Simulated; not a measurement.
Relaxed-ion elastic tensor of SiOs in space group P2_13 (No. 198; Si on 4a, Os on 4a) in GPa (Voigt order), DFT-r²SCAN with PAW potentials; density 13.46 g/cm³, 13.46 Å³ per atom.

```json
[
 {"": "1", "1": "267", "2": "202", "3": "202", "4": "0.0", "5": "0.0", "6": "0.0"},
 {"": "2", "1": "202", "2": "267", "3": "202", "4": "0.0", "5": "0.0", "6": "0.0"},
 {"": "3", "1": "202", "2": "202", "3": "267", "4": "0.0", "5": "0.0", "6": "0.0"},
 {"": "4", "1": "0.0", "2": "0.0", "3": "0.0", "4": "166", "5": "0.0", "6": "0.0"},
 {"": "5", "1": "0.0", "2": "0.0", "3": "0.0", "4": "0.0", "5": "166", "6": "0.0"},
 {"": "6", "1": "0.0", "2": "0.0", "3": "0.0", "4": "0.0", "5": "0.0", "6": "166"}
]
```

Problem. Is the crystal mechanically stable?

Solution. Yes: the smallest eigenvalue of C is 64.9 GPa.

Problem. Work out the Voigt, Reuss and Hill averages.

Solution. K_V = 224, K_R = 224, K_H = 224; G_V = 112, G_R = 62.7, G_H = 87.5 GPa.

Problem. Give Young's modulus, Poisson's ratio, Pugh's ratio and the universal anisotropy index.

Solution. E = 9KG/(3K + G) = 232 GPa; ν = 0.33; K/G = 2.55 (ductile by the Pugh limit of 1.75); A_U = 5G_V/G_R + K_V/K_R − 6 = 3.96.

Problem. Estimate the sound speeds and the Debye temperature.

Solution. v_l = √((K + 4G/3)/ρ) = 5030 m/s, v_t = √(G/ρ) = 2550 m/s, mean 2860 m/s; Θ = (h/k)(3n/4πV)^(1/3) v_m = 358 K.

Problem. Give the Zener ratio and Young's modulus along [100], [110] and [111].

Solution. A = 2C44/(C11 − C12) = 5.11; 1/E = S11 − 2(S11 − S12 − S44/2)Γ with Γ = 0, 1/4, 1/3 gives 92.8, 219, 399 GPa.

The first step of the workflow began from a Materials Project structure, measured or hypothetical; the Crystallography Open Database files this formula in space group No. 198, but the cells were not matched. Its standing as an ambient phase is unchecked. The r²SCAN relaxation kept the symmetry of its start; its stability against distortions is not shown here. No spin polarisation was allowed. Scalar-relativistic: spin–orbit coupling is off unless named, which matters more the heavier the elements.

Potentials: the later of the program's two PAW sets.
